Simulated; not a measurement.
TiGe2N4:
```xyz
7
Lattice="3.0408 0.0000 0.0000 -1.5204 2.6334 0.0000 0.0000 0.0000 40.0000" Properties=species:S:1:pos:R:3 pbc="T T F"
N      0.0000     1.7556    16.4817
Ge     1.5204     0.8778    17.0674
N      1.5204     0.8778    18.9209
Ti     0.0000     0.0000    20.0000
N      0.0000     1.7556    21.0791
Ge     0.0000     1.7556    22.9326
N      1.5204     0.8778    23.5183
```
The layer is periodic in x and y and isolated along z.

Relaxed with r²SCAN+D4. Plane-wave PAW r²SCAN+D4 gives a gap of 1.12 eV.

Q: What gap does HSE06 give on the same cell (PAW)?

A: 1.86 eV, 0.74 eV more. The hybrid was solved on a coarser mesh and at special points; its gap runs from the highest valence level to the lowest conduction level found on those k-points.

```
k  v1 r²SCAN+D4  c1 r²SCAN+D4  v1 HSE06  c1 HSE06
-  ------------  ------------  --------  --------
Γ          0.00          1.95       ___       ___
M         -1.08          1.12     -1.23      1.86
K         -1.69          2.36       ___       ___
```

Q: Top valence (v1) and lowest conduction level (c1) in eV from each method's valence maximum (which need not be a listed point): supply the withheld HSE06 values.

A: 
- Γ, v1 HSE06: 0.00
- Γ, c1 HSE06: 2.83
- K, v1 HSE06: -1.90
- K, c1 HSE06: 3.36

Cost on shared cores: the r²SCAN+D4 run (SCF on a 12×12×1 mesh, then bands and DOS) around 4 core-minutes (rough), the HSE06 run (SCF on 9×9×1, then a few points) roughly 15 core-minutes; the tasks are unlike.

Space group P-3m1 (MA2Z4 (octahedral core, outer Z over the far inner Z)-type). The layer was typed in or built on a layer type; whether it exists free-standing was not checked. Symmetry was held in the r²SCAN+D4 relaxation; whether a distortion lowers the energy is not shown. No spin polarisation was allowed. Spin–orbit coupling is left out wherever it is not named.

Potentials: the later of the program's two PAW sets.
